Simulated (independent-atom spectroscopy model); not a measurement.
Simulated: angle-resolved photoelectron peak ratio of a uniform film on a substrate, with effective attenuation lengths from TPP-2M inelastic mean free paths (nominal band gaps) corrected for elastic scattering by the single-scattering albedo, Dirac-Hartree-Slater cross sections, magic-angle geometry in the dipole approximation. Angles are from the surface normal. Film Hf (11.87 g/cm³) on Al₂O₃ (3.95 g/cm³), photon energy 1486.7 eV, peaks Hf 4d5/2 (film) and O 1s (substrate).

Attenuation lengths: 1.93 nm for the film peak in the film, 1.54 nm for the substrate peak in the film and 2.06 nm in the substrate.

Task: The model is R = R∞·[1 − exp(−d/(L_f cos θ))]/exp(−d/(L_s cos θ)), with L_f and L_s the lengths of the film and substrate peaks in the film, and R∞ = 1.630 the ratio of the two bulk signals. How thick is the film?

```
emission angle (°)  film/substrate ratio
                 0                 0.617
                10                 0.629
                20                 0.667
                30                 0.739
                40                 0.866
                45                 0.963
                50                  1.10
                55                  1.28
```

Result: d = 0.58 nm. At normal emission 1 − exp(−d/L_f) = 0.260 and exp(−d/L_s) = 0.686, which gives R ≈ 0.617.
